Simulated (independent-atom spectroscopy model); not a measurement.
Line intensities are computed for a thin foil, without absorption or detector efficiency. Only a fixed set of main lines is modelled (Kα, Kβ; from Sc Lℓ, Lη, Lα, Lβ1-4,6,15, Lγ1-3; from Gd Mα and Mβ, which are rough), and Siegbahn partners within 80 eV are merged at their weighted mean. Lines under 0.5 % are left out. Conditions: 100 keV beam, spectrum up to 40 keV.

Task: Every element of the compound shows at least one peak. Which elements are present, and in what ratio?

```tsv
energy (keV)	relative intensity
0.525	56.6
2.622	100.0
2.816	8.1
4.633	3.7
5.146	1.1
5.228	93.4
5.722	40.6
5.723	6.1
5.829	9.1
5.893	0.85
6.090	15.4
6.604	6.9
6.894	3.6
36.847	3.0
37.361	5.4
```

In this model the signal per atom, relative to the largest, is 0.566 for the peak at 0.525, 1.00 for the peak at 2.622, 0.934 for the peak at 5.228.

Result: NdClO. Assignments: 0.525 O Kα1,2, 2.622 Cl Kα1,2, 2.816 Cl Kβ1,3, 4.633 Nd Lℓ, 5.146 Nd Lη, 5.228 Nd Lα1,2, 5.722 Nd Lβ1, 5.723 Nd Lβ4, 5.829 Nd Lβ3, 5.893 Nd Lβ6, 6.090 Nd Lβ2,15, 6.604 Nd Lγ1, 6.894 Nd Lγ2,3, 36.847 Nd Kα2, 37.361 Nd Kα1. Intensity over signal per atom gives O 56.6/0.566 ≈ 100, Cl 100.0/1.00 ≈ 100, Nd 93.4/0.934 ≈ 100, in the ratio 1 : 1 : 1.
